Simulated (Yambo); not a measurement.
Optical response of CdCl₂ monolayer at -1.5 % biaxial strain

```xyz
3
Lattice="3.7584 0.0000 0.0000 -1.8792 3.2549 0.0000 0.0000 0.0000 15.9000" Properties=species:S:1:pos:R:3 pbc="T T T"
Cl     1.8792     1.0850     1.4611
Cl     0.0000     2.1699    -1.4611
Cd     0.0000     0.0000     0.0000
```

Yambo, RPA with local fields on PBEsol bands; 18×18×1 mesh, 53 bands, 2 Ry local-field block, 0.2 eV broadening; field along x.

| E (eV) | Im α (Å) | Re α (Å) | Im α, independent particles |
|---|---|---|---|
| 0.0 | 0.00 | 1.19 | 0.00 |
| 0.5 | 0.00 | 1.20 | 0.00 |
| 1.0 | 0.01 | 1.21 | 0.01 |
| 1.5 | 0.01 | 1.24 | 0.02 |
| 2.0 | 0.02 | 1.28 | 0.02 |
| 2.5 | 0.03 | 1.34 | 0.03 |
| 3.0 | 0.04 | 1.42 | 0.05 |
| 3.5 | 0.06 | 1.54 | 0.07 |
| 4.0 | 0.12 | 1.75 | 0.13 |
| 4.5 | 0.37 | 2.08 | 0.38 |
| 5.0 | 0.91 | 1.98 | 0.92 |
| 5.5 | 1.01 | 1.85 | 1.09 |
| 6.0 | 1.29 | 2.25 | 1.56 |
| 6.5 | 2.36 | 1.56 | 2.89 |
| 7.0 | 2.64 | 1.33 | 3.26 |
| 7.5 | 2.40 | -0.10 | 2.89 |
| 8.0 | 1.39 | -0.51 | 1.55 |
| 8.5 | 0.96 | -0.03 | 1.26 |
| 9.0 | 0.97 | 0.36 | 1.53 |
| 9.5 | 1.30 | 0.41 | 2.17 |
| 10.0 | 1.48 | 0.17 | 2.30 |
| 10.5 | 1.39 | 0.04 | 2.18 |
| 11.0 | 1.37 | -0.24 | 1.75 |
| 11.5 | 1.22 | -0.33 | 1.46 |
| 12.0 | 1.03 | -0.43 | 1.17 |
| 12.5 | 0.79 | -0.42 | 0.90 |
| 13.0 | 0.86 | -0.21 | 1.07 |
| 13.5 | 0.84 | -0.44 | 0.88 |
| 14.0 | 0.64 | -0.37 | 0.75 |
| 14.5 | 0.67 | -0.29 | 0.80 |
| 15.0 | 0.67 | -0.37 | 0.71 |
| 15.5 | 0.60 | -0.34 | 0.67 |
| 16.0 | 0.61 | -0.36 | 0.64 |
| 16.5 | 0.53 | -0.42 | 0.53 |
| 17.0 | 0.43 | -0.41 | 0.44 |
| 17.5 | 0.37 | -0.37 | 0.37 |
| 18.0 | 0.34 | -0.35 | 0.37 |
| 18.5 | 0.28 | -0.29 | 0.32 |
| 19.0 | 0.28 | -0.22 | 0.33 |
| 19.5 | 0.33 | -0.17 | 0.34 |
| 20.0 | 0.38 | -0.21 | 0.29 |

α is the in-plane polarisability per area of the layer, a length; absorbance is 4πω Im α/c. Structure narrower than a few tenths of an eV can come from the finite k mesh. Convergence of the RPA response with its 18×18×1 mesh was not tested. No excitonic effects at this level.

Spin-orbit coupling is not included.

Geometry strained from the cell relaxed with PBEsol, atoms relaxed again.

This is a model layer cut from the bulk structure; whether it is stable on its own was not checked.
